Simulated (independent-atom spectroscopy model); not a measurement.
X-ray fluorescence of Ca₄IrO₆

Material: Ca₄IrO₆, density 5.159 g/cm³ (from a DFT-relaxed cell). Calculated with the Sherman equation for a thick sample under monochromatic light: primary fluorescence only, ideal detector. Only a fixed set of main lines is modelled (Kα, Kβ; from Sc Lℓ, Lη, Lα, Lβ1-4,6,15, Lγ1-3; from Gd Mα and Mβ, which are rough), and Siegbahn partners within 80 eV are merged at their weighted mean. Lines under 1 keV or 0.3 % are left out.

Conditions: 17.479 keV photons, incidence 60°, take-off 40° from the surface.

| energy (keV) | assignment | relative intensity | depth (μm) |
| --- | --- | --- | --- |
| 1.979 | Ir Mα1,2 | 2.3 | 1.3 |
| 2.052 | Ir Mβ | 0.93 | 1.3 |
| 3.690 | Ca Kα1,2 | 4.0 | 1.9 |
| 4.013 | Ca Kβ1,3 | 0.61 | 2.3 |
| 8.041 | Ir Lℓ | 3.7 | 6.8 |
| 9.167 | Ir Lα1,2 | 100.0 | 8.9 |
| 9.650 | Ir Lη | 1.7 | 9.8 |
| 10.510 | Ir Lβ4 | 9.5 | 11 |
| 10.525 | Ir Lβ6 | 1.5 | 11 |
| 10.708 | Ir Lβ1 | 77.0 | 12 |
| 10.868 | Ir Lβ3 | 12.0 | 12 |
| 10.919 | Ir Lβ2,15 | 25.0 | 12 |
| 12.513 | Ir Lγ1 | 12.9 | 10 |
| 12.841 | Ir Lγ2 | 1.9 | 9.0 |
| 12.924 | Ir Lγ3 | 2.4 | 9.1 |

The depth is the 1/e sampling depth of each line in this geometry.

No peak is listed for O: its lines are not excited, lie outside the range or fall under the cut.
